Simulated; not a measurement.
The relaxed structure here is a generated cell of Zn: the first start was made by placing the elements on the sites of a structure type, and the end was not matched to a known phase here, so it may be hypothetical. Known forms of Zn include space group No. 194.

The end point of a relaxation of Zn. Level of theory: PBE (plane waves to 420 eV, PAW, scalar-relativistic).

```cif
data_Zn
_chemical_formula_sum 'Zn1'
_space_group_name_H-M_alt 'P 1'
_space_group_IT_number 1
_cell_length_a 2.77029
_cell_length_b 2.77029
_cell_length_c 2.77029
_cell_angle_alpha 102.699
_cell_angle_beta 102.699
_cell_angle_gamma 124.079
loop_
_space_group_symop_operation_xyz
  'x, y, z'
loop_
_atom_site_label
_atom_site_type_symbol
_atom_site_fract_x
_atom_site_fract_y
_atom_site_fract_z
_atom_site_occupancy
Zn1 Zn 0.00000 0.00000 0.00000 1
```

### Question
Find the space group and the Wyckoff positions (tolerance 0.01 Å).

### Answer
Space group I4/mmm (No. 139); a = b = 3.4605 Å, c = 2.5978 Å, α = β = γ = 90.00°

| atom | site | symmetry | x | y | z |
|---|---|---|---|---|---|
| Zn | 2a | 4/mmm | 0.0000 | 0.0000 | 0.0000 |

This is the AFLOW prototype A_tI2_139_a (A_a).

### Question
Give the shortest distances between elements (the closest pairs, up to four, under 3.6 Å).

### Answer
Zn–Zn 2.60 Å.

```yaml
volume_per_atom: 15.55 Å³
density: 6.98 g/cm³
band_gap: zero (metallic)
Density of states at the Fermi level: about 0.28 states/eV/atom (0.05 eV Fermi–Dirac broadening, 22×22×22 k-mesh)
```

No spin polarisation in the result.

The run could not lose the symmetry of its start, so the end can be a saddle point.
